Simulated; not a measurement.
A starting guess for SiW:

```
CELL_PARAMETERS angstrom
      3.09211     0.00000     0.00000
      0.00000     3.09211     0.00000
      0.00000     0.00000     3.09211
ATOMIC_POSITIONS crystal
  W  0.00000 0.00000 0.00000
  Si 0.50000 0.50000 0.50000
```

Problem. What pressure does PBEsol (plane waves, PAW) find here?

Solution. -13.3 GPa.

Problem. Cell and atoms are relaxed under the start's symmetry. What changes?

Solution. The volume shrinks by 5.8 % and the energy changes by -38 meV/atom; space group Pm-3m. Structure at the end of this first relaxation, on a coarse k-mesh:
```
CELL_PARAMETERS angstrom
      3.03072     0.00000     0.00000
      0.00000     3.03072     0.00000
      0.00000     0.00000     3.03072
ATOMIC_POSITIONS crystal
  W  0.00000 0.00000 0.00000
  Si 0.50000 0.50000 0.50000
```

A made-up cell: these elements were put on the sites of a structure type; neither database checked (COD, Materials Project) lists it. Its standing as an ambient phase is unchecked. The PBEsol relaxation kept the symmetry of its start; its stability against distortions is not shown here. No spin polarisation was allowed. Spin–orbit coupling is left out wherever it is not named.

Potentials: the earlier of the program's two PAW sets. The files were generated under PBE; for other functionals the program regenerates the frozen cores, and for LDA and PBEsol the local potential too.
